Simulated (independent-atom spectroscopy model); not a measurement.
## RbBaPO₄: electron backscattering and penetration

Material: RbBaPO₄, density 4.457 g/cm³ (from a DFT-relaxed cell). Simulated by single-scattering Monte Carlo in a thick homogeneous target (6000 tracks per energy, so values carry statistical noise): Dirac partial-wave elastic cross sections of free atoms and continuous slowing down by the Joy-Luo formula, without straggling or secondary electrons. Tracks are followed down to 3 % of the beam energy or 100 eV, whichever is larger.

Input settings:

```yaml
task: "sem"
elements: ["Rb", "Ba", "P", "O"]
counts: [1, 1, 1, 4]
density: 4.457   # g/cm^3
beam_energy: [3, 7, 10]   # keV
tilt: 45   # deg
```

Beam tilt 45° from the normal.

| beam (keV) | backscatter coefficient | mean exit energy / beam energy | depth holding 99 % of tracks (nm) | median deposition depth (nm) | radius holding 90 % of exits (nm) |
| --- | --- | --- | --- | --- | --- |
| 3 | 0.39 | 0.71 | 98 | 26 | 56 |
| 7 | 0.41 | 0.72 | 360 | 99 | 220 |
| 10 | 0.40 | 0.73 | 640 | 180 | 380 |

Run: 0.67 s of CPU time on 1 thread of Intel(R) Xeon(R) Processor @ 2.60GHz (shared host), peak memory 0.87 GiB.
